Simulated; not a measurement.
Mg2Ga5:
```xyz
14
Lattice="-4.3534 4.3534 3.5791 4.3534 -4.3534 3.5791 4.3534 4.3534 -3.5791" Properties=species:S:1:pos:R:3 pbc="T T T"
Mg     1.7446     1.7446     3.5791
Mg     2.6089     2.6089     0.0000
Mg    -1.7446     1.7446     3.5791
Mg     1.7446    -1.7446     3.5791
Ga     0.0000     6.1158     1.3067
Ga     4.3534    -1.7624     2.2724
Ga     2.5910     0.0000     1.3067
Ga     1.7624     4.3534     2.2724
Ga     0.0000     2.5910     1.3067
Ga     4.3534     1.7624     2.2724
Ga     6.1158     0.0000     1.3067
Ga    -1.7624     4.3534     2.2724
Ga     0.0000     0.0000     5.0819
Ga     0.0000     0.0000     2.0763
```

This is the PBE-relaxed structure.

All from PBE (plane waves, PAW), unless another level is named. Estimate the density of states at the Fermi level.

0.27 states/eV per atom (mean over ±0.08 eV).

And the formation energy from the elements (no fitted shifts)?

-0.12 eV/atom.

Space group I4/mmm. The first step of the workflow began from a Materials Project structure, measured or hypothetical; the Crystallography Open Database copy checked does not list it. Its standing as an ambient phase is unchecked. The cell was relaxed with PBE under the symmetry of its start; whether a distortion lowers the energy is not shown. The references are the lowest solids computed at this level, not always the standard phases. Spin–orbit coupling is left out wherever it is not named.

Potentials: the earlier of the program's two PAW sets.
